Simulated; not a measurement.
Ta$_{2}$O$_{5}$ (space group C2)

```
CELL_PARAMETERS angstrom
      2.90417    -2.48909     0.00000
      2.90417     2.48909     0.00000
     -2.54075     0.00000     5.09676
ATOMIC_POSITIONS crystal
  Ta 0.23365 0.15029 0.29080
  Ta 0.84971 0.76635 0.70920
  O  0.63144 0.23082 0.65453
  O  0.76918 0.36856 0.34547
  O  0.24675 0.10675 0.95252
  O  0.89325 0.75325 0.04748
  O  0.26701 0.73299 0.50000
```

A phonon eigenvector at Γ is frozen into this cell: atom i moves by Q times the vector below, so Q is the largest atomic displacement, in Å. The cell is held.

| atom | x | y | z |
|---|---|---|---|
| Ta1 | 0.029 | -0.067 | -0.095 |
| Ta2 | -0.029 | -0.067 | 0.095 |
| O3 | -0.135 | -0.073 | -0.113 |
| O4 | 0.135 | -0.073 | 0.113 |
| O5 | 0.180 | 0.984 | 0.017 |
| O6 | -0.180 | 0.984 | -0.017 |
| O7 | 0.000 | -0.307 | 0.000 |

Method: LDA (plane waves to 420 eV, PAW, scalar-relativistic). k mesh 9×9×7 (Γ-centred), Fermi-Dirac smearing 0.05 eV. Energies are smeared free energies. Spin-orbit coupling is left out, though Ta is heavy. Ta2O5 is run without spin polarisation. Ta2O5 was relaxed with its symmetry unable to fall, and this structure is a saddle point, not a minimum: DFPT finds no imaginary modes at Γ but some at the zone boundary (up to 190i cm⁻¹). This structure of Ta2O5 comes from the Materials Project and wasn't matched to a measured cell, so whether it has been observed is unchecked. The zero of ΔE is the undisplaced structure.

| Q (Å) | ΔE (meV/cell) |
|---|---|
| -0.280 | 294 |
| -0.187 | 132 |
| -0.093 | 34 |
| 0.000 | 0 |
| 0.093 | 35 |
| 0.187 | 145 |
| 0.280 | 331 |

Question: Which DFPT wavenumber at Γ belongs to this mode?
A. 406 cm⁻¹
B. 753 cm⁻¹
C. 232 cm⁻¹
D. 710 cm⁻¹

Answer: C, 232 cm⁻¹. The curvature of the scan gives 232 cm⁻¹

(For displaced atoms, the force is minus the slope of the energy, and its curvature is a force constant, which sets phonon frequencies.)
